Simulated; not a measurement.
Relaxed candidate structures of Si$_{3}$N$_{4}$:

A. Fd-3m, origin choice 1 (No. 227), cF56; a = 7.7437 Å, b = 7.7437 Å, c = 7.7437 Å, α = 90.00°, β = 90.00°, γ = 90.00°; Si 16c (0.125, 0.125, 0.125); Si 8b (0.500, 0.500, 0.500); N 32e (0.368, 0.368, 0.368)

B. P6₃/m (No. 176), hP14; a = b = 7.6246 Å, c = 2.9105 Å, α = β = 90.00°, γ = 120.00°; Si 6h (0.406, 0.232, 0.250); N 2d (0.667, 0.333, 0.250); N 6h (0.030, 0.330, 0.250)

C. I-43d (No. 220), cI28; a = b = c = 6.4547 Å, α = β = γ = 90.00°; Si 12a (0.000, 0.250, 0.375); N 16c (0.219, 0.219, 0.219)

### Question
Rank these by energy per atom (lowest first), as PBEsol (plane waves to 420 eV, PAW, scalar-relativistic) gives it.

### Answer
B (reference, the lowest of the structures calculated here), A (+0.078 eV/atom), C (+0.084 eV/atom)

### Question
Give each candidate's band gap.

### Answer
No candidate is metallic. A: 3.29 eV (no spin-orbit coupling); B: 4.19 eV (no spin-orbit coupling); C: 3.98 eV (no spin-orbit coupling).

Each run could gain symmetry but not lose that of its start, so entries can be saddle points. A is the spinel type, that of the known high-pressure phase γ-Si$_{3}$N$_{4}$; B is β-Si$_{3}$N$_{4}$; C is a database entry, which need not be a phase that has been made. Static energies at zero pressure. Each cell has its own k-point mesh; energy differences are given only to the digits this allows. No spin polarisation in the result. Gaps of cells over 8 atoms come from the SCF mesh and high-symmetry points alone.
